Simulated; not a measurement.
InSb:
```
CELL_PARAMETERS angstrom
      4.58746     0.00000     0.00000
     -2.29373     3.97286     0.00000
      0.00000     0.00000    10.03270
ATOMIC_POSITIONS crystal
  In 0.00000 0.44526 0.66667
  In 0.55474 0.55474 0.00000
  In 0.44526 0.00000 0.33333
  Sb 0.00000 0.46415 0.16667
  Sb 0.53585 0.53585 0.50000
  Sb 0.46415 0.00000 0.83333
```

Relaxed with PBEsol.

Problem. Which orbitals make up the states near the Fermi level in DFT-PBEsol with PAW potentials?

Solution. Within 0.5 eV of the Fermi level: Sb 5p 46 %, In 5p 27 %, In 5s 16 %, Sb 5s 7 %. Projections are on Löwdin-orthogonalised atomic valence shells; empty p or d shells of many metals are not among them.

Problem. Tabulate the density of states.

Solution. States/eV per cell of 6 atoms, in 0.25 eV bins, energy from the Fermi level.

| E (eV) | total | Sb 5p | In 5p | In 5s |
|---|---|---|---|---|
| -7.85 | 0.00 | 0.00 | 0.00 | 0.00 |
| -7.60 | 0.00 | 0.00 | 0.00 | 0.00 |
| -7.35 | 0.00 | 0.00 | 0.00 | 0.00 |
| -7.10 | 0.00 | 0.00 | 0.00 | 0.00 |
| -6.85 | 0.00 | 0.00 | 0.00 | 0.00 |
| -6.60 | 0.06 | 0.02 | 0.00 | 0.03 |
| -6.35 | 2.67 | 1.10 | 0.13 | 1.36 |
| -6.10 | 2.39 | 0.98 | 0.13 | 1.19 |
| -5.85 | 3.59 | 1.44 | 0.21 | 1.70 |
| -5.60 | 2.33 | 0.92 | 0.22 | 0.96 |
| -5.35 | 1.19 | 0.47 | 0.12 | 0.45 |
| -5.10 | 1.50 | 0.57 | 0.18 | 0.61 |
| -4.85 | 3.73 | 1.40 | 0.42 | 1.54 |
| -4.60 | 2.89 | 1.06 | 0.30 | 1.16 |
| -4.35 | 1.27 | 0.48 | 0.16 | 0.44 |
| -4.10 | 1.25 | 0.57 | 0.33 | 0.24 |
| -3.85 | 1.48 | 0.70 | 0.44 | 0.23 |
| -3.60 | 1.73 | 0.86 | 0.55 | 0.20 |
| -3.35 | 2.11 | 1.09 | 0.71 | 0.17 |
| -3.10 | 2.60 | 1.40 | 0.90 | 0.17 |
| -2.85 | 3.29 | 1.82 | 1.11 | 0.20 |
| -2.60 | 4.33 | 2.46 | 1.41 | 0.27 |
| -2.35 | 3.60 | 2.09 | 1.12 | 0.24 |
| -2.10 | 4.44 | 2.73 | 1.31 | 0.23 |
| -1.85 | 4.09 | 2.58 | 1.18 | 0.18 |
| -1.60 | 4.76 | 3.10 | 1.34 | 0.17 |
| -1.35 | 4.86 | 3.27 | 1.28 | 0.16 |
| -1.10 | 4.82 | 3.22 | 1.29 | 0.17 |
| -0.85 | 4.33 | 2.90 | 1.19 | 0.13 |
| -0.60 | 1.73 | 1.19 | 0.46 | 0.04 |
| -0.35 | 0.71 | 0.47 | 0.20 | 0.02 |
| -0.10 | 0.25 | 0.15 | 0.07 | 0.02 |
| 0.15 | 0.23 | 0.07 | 0.06 | 0.07 |
| 0.40 | 1.26 | 0.39 | 0.35 | 0.32 |
| 0.65 | 3.66 | 1.23 | 0.99 | 0.87 |
| 0.90 | 2.94 | 1.04 | 0.78 | 0.72 |
| 1.15 | 3.16 | 1.26 | 0.84 | 0.69 |
| 1.40 | 4.14 | 1.56 | 1.24 | 0.84 |
| 1.65 | 3.53 | 1.45 | 0.95 | 0.75 |
| 1.90 | 3.94 | 1.41 | 1.35 | 0.70 |
| 2.15 | 2.93 | 1.03 | 1.08 | 0.46 |
| 2.40 | 3.96 | 1.06 | 1.91 | 0.34 |
| 2.65 | 3.79 | 0.95 | 1.94 | 0.26 |
| 2.90 | 4.13 | 1.13 | 1.99 | 0.29 |
| 3.15 | 4.23 | 1.06 | 2.19 | 0.25 |
| 3.40 | 3.82 | 0.92 | 2.05 | 0.18 |
| 3.65 | 3.81 | 0.98 | 1.93 | 0.19 |
| 3.90 | 3.70 | 0.88 | 1.88 | 0.17 |
| 4.15 | 3.68 | 0.80 | 1.85 | 0.15 |
| 4.40 | 3.59 | 0.79 | 1.77 | 0.13 |
| 4.65 | 3.66 | 0.78 | 1.76 | 0.11 |

Space group P3_121. The start of the workflow was typed in or built on a structure type; neither database checked (COD, Materials Project) lists it. It is not the phase usual at ambient conditions (space group No. 216). The PBEsol relaxation kept the symmetry of its start; whether a distortion lowers the energy is not shown. A small band overlap can be real or an error of a semilocal functional. Scalar-relativistic: spin–orbit coupling is off unless named, which matters more the heavier the elements.

Potentials: the earlier of the program's two PAW sets. The files were generated under PBE; for other functionals the program regenerates the frozen cores, and for LDA and PBEsol the local potential too.
